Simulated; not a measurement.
Relaxed-ion elastic tensor of NbAl3 in space group I4/mmm (No. 139; Al on 2b, Al on 4d, Nb on 2a) in GPa (Voigt order), PBE in a plane-wave PAW code; density 4.51 g/cm³, 16.02 Å³ per atom.

```
 246  94.5  47.3   0.0   0.0   0.0
94.5   246  47.3   0.0   0.0   0.0
47.3  47.3   269   0.0   0.0   0.0
 0.0   0.0   0.0   103   0.0   0.0
 0.0   0.0   0.0   0.0   103   0.0
 0.0   0.0   0.0   0.0   0.0   135
```

Is the crystal mechanically stable?

Yes: the smallest eigenvalue of C is 103 GPa.

Work out the Voigt, Reuss and Hill averages.

K_V = 127, K_R = 126, K_H = 126; G_V = 106, G_R = 103, G_H = 105 GPa.

Give Young's modulus, Poisson's ratio, Pugh's ratio and the universal anisotropy index.

E = 9KG/(3K + G) = 246 GPa; ν = 0.18; K/G = 1.21 (brittle by the Pugh limit of 1.75); A_U = 5G_V/G_R + K_V/K_R − 6 = 0.19.

Estimate the sound speeds and the Debye temperature.

v_l = √((K + 4G/3)/ρ) = 7680 m/s, v_t = √(G/ρ) = 4820 m/s, mean 5300 m/s; Θ = (h/k)(3n/4πV)^(1/3) v_m = 626 K.

Solve the Christoffel equation for the three sound speeds along x, y, z.

Eigenvalues of C_ijkl n_j n_l equal ρv². In km/s, slowest first: x 4.79, 5.48, 7.38; y 4.79, 5.48, 7.38; z 4.79, 4.79, 7.72.

How much does each axis shrink under pressure?

Linear compressibilities β_i = Σ_j S_ij (j = 1 to 3): x 2.5, y 2.5, z 2.8 per TPa.

The workflow started from a Materials Project entry (that database holds measured and hypothetical structures alike); the Crystallography Open Database copy checked does not list it. With Al and Nb taken as one species the cell has the higher symmetry I4/mmm, so it may be an ordered model of a mixed-site phase. Whether it is the stable phase at ambient conditions was not checked. The PBE relaxation kept the symmetry of its start; of distortions, only those at the zone centre were tested. The run is not spin-polarised. As this level gives no gap, shear constants depend on the k-mesh and smearing (Fermi–Dirac, 0.1 eV here).

Potentials: the later of the program's two PAW sets.
